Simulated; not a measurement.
ReB₂:
Space group P6₃/mmc (No. 194); a = b = 2.8729 Å, c = 7.4164 Å, α = β = 90.00°, γ = 120.00°

```json
[
 {"atom": "Re", "site": "2c", "symmetry": "-6m2", "x": "0.3333", "y": "0.6667", "z": "0.2500"},
 {"atom": "B", "site": "4f", "symmetry": "3m.", "x": "0.6667", "y": "0.3333", "z": "0.0479"}
]
```

Relaxed with LDA.

Q: Decompose the optical modes at the zone centre into irreducible representations, and say which are infrared and Raman allowed.

A: Point group 6/mmm: Γ_opt = A1g + A2u + 2B1g + B2u + E1g + E1u + 2E2g + E2u. Infrared: A2u, E1u. Raman: A1g, E1g, E2g.

Q: Assign frequencies (DFPT, LDA in a plane-wave PAW code).

A: E2g 154, B1g 237, E2u 415, E1u 495, A2u 650, E1g 711, B2u 722, E2g 753, B1g 755, A1g 803 cm⁻¹.

Subscripts of B labels follow the axes of the standard setting.

Space group P6_3/mmc. The workflow started from a Materials Project entry (that database holds measured and hypothetical structures alike); the Crystallography Open Database files this formula in space group No. 194, but the cells were not matched. Whether it is the stable phase at ambient conditions was not checked. The cell was relaxed with LDA under the symmetry of its start; of distortions, only those at the zone centre were tested. The run is not spin-polarised. As this level gives no gap, phonon frequencies hold no LO–TO term and depend on the k-mesh and smearing (Fermi–Dirac, 0.1 eV here). Spin–orbit coupling is left out wherever it is not named.

Potentials: the later of the program's two PAW sets.
